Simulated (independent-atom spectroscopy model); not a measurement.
X-ray reflectivity of B₄C / ZrN / Ni / GaAs

Calculated: specular X-ray reflectivity by Parratt recursion with Névot-Croce roughness and Henke factors; no beam divergence or background; θ is the grazing angle of incidence, not 2θ. Photon energy 6930.3 eV; layers from the top.

```csv
layer,density (g/cm³),thickness (nm),roughness of its top (nm)
B₄C,2.45,10.4,0.26
ZrN,6.49,15.7,0.17
Ni,7.85,14,0.35
GaAs,5.32,substrate,0.57
```

(θ (°), log₁₀ R): (0.080, 0.00), (0.110, 0.00), (0.140, 0.00), (0.170, 0.00), (0.200, -0.01), (0.230, -0.01), (0.260, -0.01), (0.290, -0.02), (0.320, -0.05), (0.350, -0.10), (0.380, -0.20), (0.410, -0.37), (0.440, -0.92), (0.470, -1.13), (0.500, -0.75), (0.530, -1.16), (0.560, -1.73), (0.590, -1.50), (0.620, -1.77), (0.650, -2.72), (0.680, -2.11), (0.710, -1.91), (0.740, -2.11), (0.770, -2.56), (0.800, -3.12), (0.830, -3.97), (0.860, -3.01), (0.890, -2.64), (0.920, -2.74), (0.950, -3.25), (0.980, -2.91), (1.010, -2.49), (1.040, -2.43), (1.070, -2.66), (1.100, -3.22), (1.130, -3.54), (1.160, -3.32), (1.190, -3.45), (1.220, -4.06), (1.250, -6.32)

The reflectivity stays below one half from 0.41° on. Away from its ends the grid shows 6 minima deeper than 0.02 in log₁₀ R, and log₁₀ R is -6.3 at 1.25°.
